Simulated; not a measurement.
AlCuBr$_{4}$ in space group P-42c (No. 112; Al on 2b, Cu on 2f, Br on 8n) under volume change, r²SCAN (plane waves, PAW), shape and atoms relaxed at each volume.

```csv
V (Å³/atom),E − E(relaxed) (meV/atom),P (GPa),gap on the k-mesh (eV)
26.680,12.4,1.69,2.88
27.559,5.1,0.98,2.82
28.439,1.2,0.43,2.76
29.318,0.0,0.00,2.72
30.198,1.0,-0.34,2.68
31.078,3.6,-0.62,2.64
31.957,7.7,-0.84,2.60
```

**Question.** What does a third-order Birch–Murnaghan fit give for V₀, B₀ and B′?

**Answer.** V₀ = 29.31 Å³/atom, B₀ = 13.0 GPa, B′ = 6.9.

**Question.** How does the gap respond to pressure near equilibrium?

**Answer.** dE_g/d ln V ≈ -1.5 eV, so dE_g/dP = −(dE_g/d ln V)/B₀ ≈ 110 meV/GPa (for the gap sampled on this mesh).

The first step of the workflow began from a Materials Project structure, measured or hypothetical; the Crystallography Open Database files this formula in space group No. 112, but the cells were not matched. Whether it is the stable phase at ambient conditions was not checked. Symmetry was held in the r²SCAN relaxation; its stability against distortions is not shown here. The run is not spin-polarised. Spin–orbit coupling is left out wherever it is not named.

Potentials: the later of the program's two PAW sets.
